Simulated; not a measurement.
Q: Ε∞ from PBE minus that from PBEsol (% of the latter), each on its own relaxed cell (plane waves, PAW; no spin–orbit coupling, no Hubbard U), over 21 phases of the class «crystals with elements from indium on»: what sign and size do you expect?

A: Mean -3 %, median -2 %, mean absolute 4 %; eight in ten lie between -8 and -1 %, and 10 % are above zero.

Some cases that may be named, with their rank among the 21 from the lowest: BaTiO3, P4mm (Ba on 1a, Ti on 1b, O on 1b, O on 2c) -6 % (rank 4); HfO2, fluorite -1 % (rank 16); CeO2, fluorite 1 % (rank 20).

The phases are those computed here (of each formula those with measured values and the lowest at some level), not a balanced benchmark, and neither functional is the truth. Pairs that end in unlike spin orders or unlike minima (c/a over 6 % apart, 30 % for weakly bound crystals), magnets with 4f shells, solids of gases and phases set aside for tests are left out.

With the 4f shell in the valence, formally empty: CeO2, fluorite. Not the usual ambient phase: HfO2, fluorite. Began spin-polarised and lost the moments: CeO2, fluorite with PBE. Unstable at this level: BaTiO3, P4mm (Ba on 1a, Ti on 1b, O on 1b, O on 2c) with PBE; HfO2, fluorite with PBE. All cells were relaxed under the symmetry of their starts (and spin orders); stability against distortions was not tested throughout. Named crystals with no word on spin ran without spin polarisation. No Hubbard U is applied. Spin–orbit coupling is left out wherever it is not named.

Potentials: the later of the program's two PAW sets.

The program is a plane-wave DFT code.
